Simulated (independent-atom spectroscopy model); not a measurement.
Calculated by the mixture rule from the Elam, Ravel and Sieber tables (narrow beam). Densities come from database cells, mostly DFT-relaxed, and some compounds are hypothetical. Photon energy 80 keV.

Question: Which material comes closest to a target of 0.20 for narrow-beam half-value layer (mm)?
A. NdTh₉O₂₀ (9.642 g/cm³)
B. Th₇Rh₃ (11.726 g/cm³)
C. Na₃ThB₂₄ (3.274 g/cm³)
D. ThZr₃ (8.193 g/cm³)

Answer: B. The values are Th₇Rh₃ 0.194; NdTh₉O₂₀ 0.248; ThZr₃ 0.354; Na₃ThB₂₄ 1.51.
